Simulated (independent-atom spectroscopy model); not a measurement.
Model calculation of the specular X-ray reflectivity by Parratt recursion with Névot-Croce roughness and Henke factors; no beam divergence or background; θ is the grazing angle of incidence, not 2θ. Photon energy 17479.3 eV (λ = 0.7093 Å).

Task: A film of ZnSe lies on SiC (density 3.21 g/cm³, roughness 0.41 nm). What thickness, density and surface roughness give this curve?

(θ (°), log₁₀ R): (0.060, -0.03), (0.070, -0.03), (0.080, -0.04), (0.090, -0.05), (0.100, -0.06), (0.110, -0.07), (0.120, -0.09), (0.130, -0.15), (0.140, -0.40), (0.150, -0.72), (0.160, -1.05), (0.170, -1.27), (0.180, -1.26), (0.190, -1.68), (0.200, -1.74), (0.210, -1.66), (0.220, -1.96), (0.230, -2.25), (0.240, -2.06), (0.250, -2.11), (0.260, -2.49), (0.270, -2.61), (0.280, -2.40), (0.290, -2.49), (0.300, -2.89), (0.310, -2.97), (0.320, -2.73), (0.330, -2.80), (0.340, -3.20), (0.350, -3.35), (0.360, -3.06), (0.370, -3.07), (0.380, -3.44), (0.390, -3.74), (0.400, -3.40), (0.410, -3.33), (0.420, -3.62), (0.430, -4.12), (0.440, -3.78), (0.450, -3.59)

Result: The curve was made with thickness 45 nm, density 4.76 g/cm³ and roughness 0.9 nm. In a fit the fringe spacing fixes the thickness, the fringe contrast, and the critical angle where the film's is the higher one, the density, and the decay at high angle the roughness. Three successive clear minima on this grid, from 0.35° to 0.43°, give λ/(2Δsin θ) ≈ 51 nm without a refraction correction.
